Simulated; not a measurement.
# CoGe$_{2}$, first-principles data

CoGe2:
```
CELL_PARAMETERS angstrom
      4.47201     0.00000     0.00000
     -2.23600     3.87287     0.00000
      0.00000     0.00000     2.56678
ATOMIC_POSITIONS crystal
  Co 0.00000 0.00000 0.00000
  Ge 0.33333 0.66667 0.50000
  Ge 0.66667 0.33333 0.50000
```
The run is spin-polarised; directions of the spins, atom by atom: ↑ 0 0.

Space group P6/mmm (No. 191); conventional cell a = b = 4.4720 Å, c = 2.5668 Å, α = β = 90.00°, γ = 120.00°.

Method: DFT-PBEsol with PAW potentials. The cell and atoms are relaxed at this level. Other levels are named where they apply.

Cell and energy:

| Quantity | Result |
|---|---|
| Volume per atom | 14.82 Å³ |
| Density | 7.63 g/cm³ |
| Formation energy from the elements (no fitted shifts) | 0.46 eV/atom |

Electronic structure:

| Item | Value |
|---|---|
| Electronic character | metallic (no gap) |
| Density of states at the Fermi level | 0.89 states/eV per atom (mean over ±0.08 eV) |

Magnetism:

| Item | Result |
|---|---|
| Magnetic order | ferromagnetic |
| Net moment | 0.53 μB per atom |

Mechanics:

| Property | Result |
|---|---|
| Bulk modulus (Birch–Murnaghan fit) | 1060 kbar |
| Pressure derivative B′ | 4.1 |

A made-up cell: these elements were put on the sites of a structure type; neither database checked (COD, Materials Project) lists it. Its standing as an ambient phase is unchecked. The PBEsol relaxation kept the symmetry of its start; whether a distortion lowers the energy is not shown. The final state is ferromagnetic, chosen from 5 collinear starts compared on coarse meshes (ties went to the first, and starts can fall back to one state), not a proven ground state. The references are the lowest solids computed at this level, not always the standard phases. Scalar-relativistic: spin–orbit coupling is off unless named, which matters more the heavier the elements.

Potentials: the earlier of the program's two PAW sets. The files were generated under PBE; for other functionals the program regenerates the frozen cores, and for LDA and PBEsol the local potential too.
